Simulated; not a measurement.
Phonons of TlBr (CsCl type) at Γ, X = (0.5, 0.0, 0.0), M = (0.5, 0.5, 0.0), R = (0.5, 0.5, 0.5).

TlBr (CsCl type)

```xyz
2
Lattice="4.0532 0.0000 0.0000 0.0000 4.0532 0.0000 0.0000 0.0000 4.0532" Properties=species:S:1:pos:R:3 pbc="T T T"
Tl     0.0000     0.0000     0.0000
Br     2.0266     2.0266     2.0266
```

Calculation: PBE (plane waves to 420 eV, PAW, scalar-relativistic). DFPT wavenumbers on a 6×6×6 k mesh, in cm⁻¹; i marks imaginary ones, q is in fractions of the reciprocal vectors of the cell shown, and the three acoustic modes at Γ are left out. The non-analytic (LO-TO) term is not included, so polar modes at Γ have their transverse values. Spin-orbit coupling is left out, though Tl is heavy. TlBr was relaxed with its symmetry unable to fall.

```json
[
 {"q": "Γ", "wavenumbers (cm⁻¹)": "17 (×3)"},
 {"q": "X = (0.5, 0.0, 0.0)", "wavenumbers (cm⁻¹)": "9 (×2), 42 (×2), 61, 98"},
 {"q": "M = (0.5, 0.5, 0.0)", "wavenumbers (cm⁻¹)": "10i, 24, 36 (×2), 57 (×2)"},
 {"q": "R = (0.5, 0.5, 0.5)", "wavenumbers (cm⁻¹)": "36 (×3), 79 (×3)"}
]
```

Highest mode: 98 cm⁻¹ at X = (0.5, 0.0, 0.0).
